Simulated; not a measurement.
YN (rock salt, Fm-3m) under volume change, r²SCAN (plane waves, PAW), scaled uniformly.

| V (Å³/atom) | E − E(relaxed) (meV/atom) | P (GPa) | gap on the k-mesh (eV) |
|---|---|---|---|
| 13.348 | 73.9 | 19.46 | 0.40 |
| 13.788 | 31.1 | 11.94 | 0.47 |
| 14.228 | 7.4 | 5.50 | 0.53 |
| 14.668 | 0.0 | 0.00 | 0.58 |
| 15.108 | 6.6 | -4.71 | 0.63 |
| 15.548 | 25.3 | -8.75 | 0.67 |
| 15.988 | 54.2 | -12.20 | 0.71 |

Problem. What does a third-order Birch–Murnaghan fit give for V₀, B₀ and B′?

Solution. V₀ = 14.67 Å³/atom, B₀ = 169 GPa, B′ = 4.2.

Problem. How does the gap respond to pressure near equilibrium?

Solution. dE_g/d ln V ≈ 1.7 eV, so dE_g/dP = −(dE_g/d ln V)/B₀ ≈ -9.9 meV/GPa (for the gap sampled on this mesh).

The r²SCAN relaxation kept the symmetry of its start. No spin polarisation was allowed. Scalar-relativistic: spin–orbit coupling is off unless named, which matters more the heavier the elements.

Potentials: the later of the program's two PAW sets.
